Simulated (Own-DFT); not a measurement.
# Across the composition range of diamond-structure SiGe

Calculated results; nothing here was measured. They come from Own-DFT, an in-house plane-wave density functional program, since retired, whose code no person has reviewed. Each row is one single-point run on a periodic cell that was not relaxed, without spin or spin-orbit coupling.

Settings of every run: PBE; PseudoDojo norm-conserving scalar-relativistic files; cutoff 42 hartree; 5 x 5 x 5 k mesh centred on Gamma; Fermi-Dirac smearing of 0.1 eV.

Known limits, some of them of some rows only: forces on such cells failed a check on a denser k mesh; forces on such cells moved up to 12 meV/angstrom on a denser k mesh; forces on such cells passed a denser k mesh, each cell not checked; stress not checked against mesh or cutoff.

Each cell has 16 atoms, with Ge and Si placed at random on their shared sites; x is the share of Ge. Lattice constants follow the straight line between measured values of the end members, and atoms start on the ideal sites of that lattice. Every atom was also moved at random, by a Gaussian of width 0.03 Å on each axis. u is the rms move along one axis. dE is the free energy for each Ge or Si site above the straight-line part, a + b x, of the fit below.

| x | cell | u (Å) | volume (Å³/atom) | P (GPa) | dE (meV/site) |
|---|---|---|---|---|---|
| 0.125 | Ge2Si14 | 0.0259 | 20.340 | 2.20 | 6.0 |
| 0.125 | Ge2Si14 | 0.0336 | 20.340 | 2.29 | 15.1 |
| 0.125 | Ge2Si14 | 0.0271 | 20.340 | 2.16 | 2.4 |
| 0.125 | Ge2Si14 | 0.0283 | 20.340 | 2.16 | 4.2 |
| 0.250 | Ge4Si12 | 0.0297 | 20.659 | 2.36 | 13.8 |
| 0.250 | Ge4Si12 | 0.0296 | 20.659 | 2.23 | 6.0 |
| 0.250 | Ge4Si12 | 0.0270 | 20.659 | 2.34 | 11.6 |
| 0.250 | Ge4Si12 | 0.0282 | 20.659 | 2.40 | 17.7 |
| 0.500 | Ge8Si8 | 0.0259 | 21.306 | 2.68 | 14.8 |
| 0.500 | Ge8Si8 | 0.0332 | 21.306 | 2.85 | 23.2 |
| 0.500 | Ge8Si8 | 0.0339 | 21.306 | 2.67 | 14.1 |
| 0.500 | Ge8Si8 | 0.0301 | 21.306 | 2.73 | 22.4 |
| 0.750 | Ge12Si4 | 0.0312 | 21.966 | ? | ? |
| 0.875 | Ge14Si2 | 0.0324 | 22.302 | 3.64 | 8.0 |
| 0.875 | Ge14Si2 | 0.0288 | 22.302 | 3.67 | 7.4 |
| 0.875 | Ge14Si2 | 0.0334 | 22.302 | 3.76 | 14.1 |
| 0.875 | Ge14Si2 | 0.0319 | 22.302 | 3.69 | 7.1 |

## Worked fit

Fit E = a + b x + W x (1 - x) + k (u² - 0.03²) to the rows shown. It gives W = 71 ± 18 meV/site and k = 13 ± 7 eV/Å², with a scatter of 4.2 meV/site. Part of W is bond strain that relaxing the atoms would remove. The pressures follow P = 2.12 + 0.46 x + 1.52 x² GPa, with a scatter of 0.07.

## Withheld member

Question: what pressure and dE should the cell at x = 0.750 give?

The fits give 3.3 GPa and 14 meV/site. The calculation gave 3.30 GPa and 14.3 meV/site.
